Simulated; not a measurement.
NbSiB:
```cif
data_B4Nb4Si4
_chemical_formula_sum 'Si4 B4 Nb4'
_space_group_name_H-M_alt 'Cmcm'
_space_group_IT_number 63
_space_group_name_Hall '-C 2c 2'
_cell_length_a 3.29065
_cell_length_b 13.45327
_cell_length_c 3.17859
_cell_angle_alpha 90.000
_cell_angle_beta 90.000
_cell_angle_gamma 90.000
loop_
_atom_site_label
_atom_site_type_symbol
_atom_site_symmetry_multiplicity
_atom_site_Wyckoff_symbol
_atom_site_fract_x
_atom_site_fract_y
_atom_site_fract_z
_atom_site_occupancy
Si1 Si 4 c 0.00000 0.70241 0.25000 1
B1 B 4 c 0.00000 0.53286 0.25000 1
Nb1 Nb 4 c 0.00000 0.09787 0.75000 1
```
(The calculation used a cell of 6 atoms; values per cell refer to that cell.)

Relaxed with r²SCAN (plane waves, PAW). Indices refer to the conventional cell of Cmcm, a = 3.291 Å, b = 13.453 Å, c = 3.179 Å, α = 90.00°, β = 90.00°, γ = 90.00°.

Q: Simulate the powder diffraction pattern (Cu Kα, λ = 1.54184 Å; lines above 1 %) up to 2θ = 90°.

A: Simulated powder pattern, Cu Kα, λ = 1.54184 Å (kinematic, ideal powder, no thermal factors, no anomalous dispersion; the 30 strongest lines at most, above 1 %, up to 2θ = 90°):

| 2θ (°) | d (Å) | I/Imax (%) | hkl |
|---|---|---|---|
| 13.16 | 6.727 | 14 | (020) |
| 26.50 | 3.363 | 36 | (040) |
| 27.91 | 3.196 | 70 | (110) |
| 31.12 | 2.874 | 71 | (021) |
| 38.99 | 2.310 | 50 | (041) |
| 40.00 | 2.254 | 100 | (111) |
| 40.22 | 2.242 | 19 | (060) |
| 43.44 | 2.083 | 91 | (150) |
| 44.48 | 2.037 | 64 | (131) |
| 49.76 | 1.832 | 26 | (061) |
| 55.88 | 1.645 | 22 | (200) |
| 58.03 | 1.589 | 20 | (002) |
| 62.48 | 1.486 | 12 | (081) |
| 62.88 | 1.478 | 6.3 | (240) |
| 63.21 | 1.471 | 16 | (171) |
| 64.89 | 1.437 | 5.8 | (042) |
| 65.35 | 1.428 | 16 | (221) |
| 65.60 | 1.423 | 13 | (112) |
| 69.01 | 1.361 | 4.8 | (190) |
| 69.92 | 1.345 | 9.4 | (0 10 0) |
| 70.23 | 1.340 | 17 | (241) |
| 71.07 | 1.327 | 6.7 | (260) |
| 72.96 | 1.297 | 6.2 | (062) |
| 75.20 | 1.264 | 35 | (152) |
| 76.08 | 1.251 | 15 | (191) |
| 78.06 | 1.224 | 14 | (261) |
| 84.52 | 1.146 | 5.8 | (1 11 0) |
| 84.82 | 1.143 | 14 | (202) |
| 88.68 | 1.103 | 9.6 | (281) |
| 89.69 | 1.093 | 2.9 | (310) |

The start of the workflow was typed in or built on a structure type; neither database checked (COD, Materials Project) lists it. Its standing as an ambient phase is unchecked. Symmetry was held in the r²SCAN relaxation; its stability against distortions is not shown here. The run is not spin-polarised.

Potentials: the earlier of the program's two PAW sets. The files were generated under PBE; for other functionals the program regenerates the frozen cores, and for LDA and PBEsol the local potential too.
